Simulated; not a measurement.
# Property card for two-dimensional Sc₂CTe₂

Sc2CTe2:
```
CELL_PARAMETERS angstrom
      3.41759     0.00000     0.00000
     -1.70879     2.95972     0.00000
      0.00000     0.00000    40.00000
ATOMIC_POSITIONS crystal
  Te 0.33333 0.66667 0.41252
  Sc 0.66667 0.33333 0.46975
  C  0.00000 0.00000 0.50000
  Sc 0.33333 0.66667 0.53025
  Te 0.66667 0.33333 0.58748
```
The layer is periodic in x and y and isolated along z.

Method: the unnamed program at the r²SCAN+D4 level (PAW). Lattice and atoms are relaxed at this level; other levels are named.

**Structure**

* **In-plane lattice**: a = 3.418 Å
* **Distance between the outermost nuclei**: 7.00 Å

**Electronic structure**

- Electronic character = metallic
- Work function = 4.91 eV
- Gap with spin–orbit coupling = none

Space group P-3m1 (M2XT2 MXene (fcc sites)-type). The layer was typed in or built on a layer type; whether it exists free-standing was not checked. The r²SCAN+D4 relaxation kept the symmetry of its start; whether a distortion lowers the energy is not shown. The run is not spin-polarised. Scalar-relativistic: spin–orbit coupling is off unless named, which matters more the heavier the elements.

Potentials: the later of the program's two PAW sets.
